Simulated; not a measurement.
SnSe (rock salt)

```
SnSe
1.0
    0.00000     3.03044     3.03044
    3.03044     0.00000     3.03044
    3.03044     3.03044     0.00000
Sn Se
1 1
Direct
  0.50000   0.50000   0.50000
  0.00000   0.00000   0.00000
```

The slice is a {100} plane (indices of the conventional cell) through the point (0.000, 0.000, 0.000) (fractional), spanned by u = [100] and v = [0 1 -1] in vectors of this cell: u (4.29 Å) and v (4.29 Å, at 90° to u). It covers one period; positions are fractions (u, v).

All values below come from PBE (plane waves to 420 eV, PAW, scalar-relativistic). k mesh 9×9×9. These are valence fields of a PAW run, semicore shells included where kept as valence: close to a nucleus they are smooth pseudo fields. At this level the filled and empty bands of SnSe come within about 0.03 eV of each other at the k-points sampled. SnSe was relaxed with its symmetry unable to fall. The relaxation of SnSe began in P3_121 and ended in this group. This is one of several known forms of SnSe; the measured ambient cells at hand have space group No. 62.

Three fields on this plane, each scaled to ten steps between its own extremes (0 low, 9 high; the total valence density on a logarithmic scale, the potential cut 8 eV below its top; x marks points blanked near nuclei; v = 0 in the bottom row):

Map A
```
|xxxxxxxx15789999999998751xxxxxxx|
|xxxxxxxx25789999999998752xxxxxxx|
|xxxxxxx0367889988899887630xxxxxx|
|xxxxxxx0467888887888887640xxxxxx|
|xxxxxx035777776666677777530xxxxx|
|xxxxx03566665544444556666530xxxx|
|xxx003566654321000123456665300xx|
|01234566654200000000024566654321|
|55566766531000xxxxx0001356676655|
|777777654100xxxxxxxxx00145677777|
|88888764200xxxxxxxxxxx0024678888|
|9998875300xxxxxxxxxxxxx003578899|
|9999875200xxxxxxxxxxxxx002578999|
|999986410xxxxxxxxxxxxxxx01468999|
|999886400xxxxxxxxxxxxxxx00468899|
|999876400xxxxxxxxxxxxxxx00467899|
|999886400xxxxxxxxxxxxxxx00468899|
|999986410xxxxxxxxxxxxxxx01468999|
|9999875200xxxxxxxxxxxxx002578999|
|9998875300xxxxxxxxxxxxx003578899|
|88888764200xxxxxxxxxxx0024678888|
|777777654100xxxxxxxxx00145677777|
|55566766531000xxxxx0001356676655|
|01234566654200000000024566654321|
|xxx003566654321000123456665300xx|
|xxxxx03566665544444556666530xxxx|
|xxxxxx035777776666677777530xxxxx|
|xxxxxxx0467888887888887640xxxxxx|
|xxxxxxx0367889988899887630xxxxxx|
|xxxxxxxx25789999999998752xxxxxxx|
|xxxxxxxx15789999999998751xxxxxxx|
|xxxxxxxx05789999999998750xxxxxxx|
```

Map B
```
|xxxxxxxx97543100000134579xxxxxxx|
|xxxxxxxx87543210001234578xxxxxxx|
|xxxxxxx9875432111112345789xxxxxx|
|xxxxxxx9865432222222345689xxxxxx|
|xxxxxx987654433333334456789xxxxx|
|xxxxx98776554444444445567789xxxx|
|xxx998776655566666665556677899xx|
|99888776666677888887766666778889|
|77776666667789xxxxx9877666666777|
|555555556789xxxxxxxxx98765555555|
|44444455679xxxxxxxxxxx9765544444|
|3333344578xxxxxxxxxxxxx875443333|
|1122234679xxxxxxxxxxxxx976432221|
|001123468xxxxxxxxxxxxxxx86432110|
|000123468xxxxxxxxxxxxxxx86432100|
|000123468xxxxxxxxxxxxxxx86432100|
|000123468xxxxxxxxxxxxxxx86432100|
|001123468xxxxxxxxxxxxxxx86432110|
|1122234679xxxxxxxxxxxxx976432221|
|3333344578xxxxxxxxxxxxx875443333|
|44444455679xxxxxxxxxxx9765544444|
|555555556789xxxxxxxxx98765555555|
|77776666667789xxxxx9877666666777|
|99888776666677888887766666778889|
|xxx998776655566666665556677899xx|
|xxxxx98776554444444445567789xxxx|
|xxxxxx987654433333334456789xxxxx|
|xxxxxxx9865432222222345689xxxxxx|
|xxxxxxx9875432111112345789xxxxxx|
|xxxxxxxx87543210001234578xxxxxxx|
|xxxxxxxx97543100000134579xxxxxxx|
|xxxxxxxx97543100000134579xxxxxxx|
```

Map C
```
|xxxxxxxx98753100000135789xxxxxxx|
|xxxxxxxx98742100000124789xxxxxxx|
|xxxxxxx9986421100011246899xxxxxx|
|xxxxxxx9875321111111235789xxxxxx|
|xxxxxx998643222222222346899xxxxx|
|xxxxx99875433333333333457899xxxx|
|xxx999875433333333333334578999xx|
|99998875433333333333333345788999|
|98887654333333xxxxx3333334567888|
|777654433333xxxxxxxxx33333445677|
|55443333333xxxxxxxxxxx3333333445|
|3322223333xxxxxxxxxxxxx333322223|
|1111123333xxxxxxxxxxxxx333321111|
|000112333xxxxxxxxxxxxxxx33321100|
|000012333xxxxxxxxxxxxxxx33321000|
|000012333xxxxxxxxxxxxxxx33321000|
|000012333xxxxxxxxxxxxxxx33321000|
|000112333xxxxxxxxxxxxxxx33321100|
|1111123333xxxxxxxxxxxxx333321111|
|3322223333xxxxxxxxxxxxx333322223|
|55443333333xxxxxxxxxxx3333333445|
|777654433333xxxxxxxxx33333445677|
|98887654333333xxxxx3333334567888|
|99998875433333333333333345788999|
|xxx999875433333333333334578999xx|
|xxxxx99875433333333333457899xxxx|
|xxxxxx998643222222222346899xxxxx|
|xxxxxxx9875321111111235789xxxxxx|
|xxxxxxx9986421100011246899xxxxxx|
|xxxxxxxx98742100000124789xxxxxxx|
|xxxxxxxx98753100000135789xxxxxxx|
|xxxxxxxx99753100000135799xxxxxxx|
```

Question: Assign the maps to these fields: electron localisation function (ELF); valence electron density; electrostatic potential energy of an electron, from the cell's mean.

Answer: A is the electrostatic potential energy of an electron, from the cell's mean; B is the valence electron density; C is the electron localisation function (ELF).
